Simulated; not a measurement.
## SnPbSe2 and its competing phases

The calculation used an electronic-structure code, DFT PBE, scalar-relativistic, plane waves, PAW. Settings: cutoff 420 eV, Γ-centred meshes spaced at most about 0.3 Å⁻¹, and about 0.25 Å⁻¹ or finer for metals (2π included), Gaussian smearing. No spin polarisation.

Formation energies are uncorrected and refer to the elements' standard structures at the same level. The references include grey tin.

These are static total energies at zero pressure. No dispersion correction is applied, so the spacing and binding between layers, chains or molecules are poorly described (SnSe Pnma). Spin–orbit coupling, which can matter for Pb, is left out. The reference form of Se is held partly by dispersion forces, which this level lacks.

The competitors are the elements and 3 reference phases of this chemical system (from databases or known types: PbSe, SnSe, SnSe2), relaxed at the same level; other known phases may be missing.

The candidate was reached from: ordered mixture on the cation sites of nickel arsenide.

```cif
data_structure
_symmetry_space_group_name_H-M 'P-3m1'
_symmetry_Int_Tables_number 164
_cell_length_a 4.2463
_cell_length_b 4.2463
_cell_length_c 7.5370
_cell_angle_alpha 90.000
_cell_angle_beta 90.000
_cell_angle_gamma 120.000
_cell_volume 117.69
loop_
_atom_site_label
_atom_site_type_symbol
_atom_site_symmetry_multiplicity
_atom_site_Wyckoff_symbol
_atom_site_fract_x
_atom_site_fract_y
_atom_site_fract_z
_atom_site_occupancy
Sn1 Sn 1 b 0.00000 0.00000 0.50000 1
Pb1 Pb 1 a 0.00000 0.00000 0.00000 1
Se1 Se 2 d 0.33333 0.66667 0.25714 1
```

The lowest competing mixture at this composition:

```csv
phase,space group,source,share of atoms,ΔE_f (eV/atom)
PbSe,Fm-3m (No. 225),Materials Project,0.5000,-0.565
SnSe,Pnma (No. 62),Materials Project,0.5000,-0.438
```

Question: What are the hull's energy here, the candidate's formation energy and its margin?

Answer: The hull lies at -0.501 eV/atom, the weighted sum of the last column. The candidate has -0.442 eV/atom, which is 59 meV/atom above it (60 meV/atom from unrounded values). The candidate matches no cell in the subsets of the Crystallography Open Database and the Materials Project at hand. It is metastable at best. Whether it is a true minimum wasn't tested by phonons.
